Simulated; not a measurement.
With r²SCAN in a plane-wave PAW code, Si in the cubic phase (Fd-3m; Si on 8a, Si on 32e, Si on 96g) relaxes to a = 14.688 Å. Si on 8a has 4 nearest neighbours from 2.81 Å (tetrahedral).

It is gapped at this level: 0.78 eV (indirect). The valence maximum lies at Γ and the conduction minimum on the Γ–X line, 95 % of the way from Γ (6 equivalent valleys). The screened hybrid HSE06 puts the gap at 1.14 eV. Electrons at the band edge weigh 0.22, 0.31, 0.31 mₑ (principal values).

An equation-of-state fit gives a bulk modulus of 66.4 GPa. The relaxed-ion elastic constants in GPa are C11 = 115, C12 = 42.6, C44 = 45.9. The elastic constants imply a Debye temperature near 528 K.

The workflow started from a Materials Project entry (that database holds measured and hypothetical structures alike). Its sites differ from those of the usual phase in this space group: another stacking or structure type. Symmetry was held in the r²SCAN relaxation; its stability against distortions is not shown here.

Potentials: the later of the program's two PAW sets.
